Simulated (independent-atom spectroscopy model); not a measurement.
Simulated ion backscattering from a thin film (Rutherford cross sections with L'Ecuyer screening, mean atomic weights, no energy loss or resonances); ideal resolution, and atoms about as light as the ion give no peak. Conditions: 2.3 MeV ⁴He ions, scattering angle 165°.

Task: Which composition gives this spectrum?

```csv
energy (keV),relative intensity
842,5.3
2005,74.0
2054,100.0
```

In this model the signal per atom, relative to the largest, is 0.0176 for the peak at 842, 0.740 for the peak at 2005, 1.00 for the peak at 2054.

A. La₂InO₂
B. La₂In₂O₃
C. La₂In₃O₃
D. LaInO₃

Result: D. Assignments: 842 O, 2005 In, 2054 La. Intensity over signal per atom gives O 5.3/0.0176 ≈ 300, In 74.0/0.740 ≈ 100, La 100.0/1.00 ≈ 100, in the ratio 3 : 1 : 1.
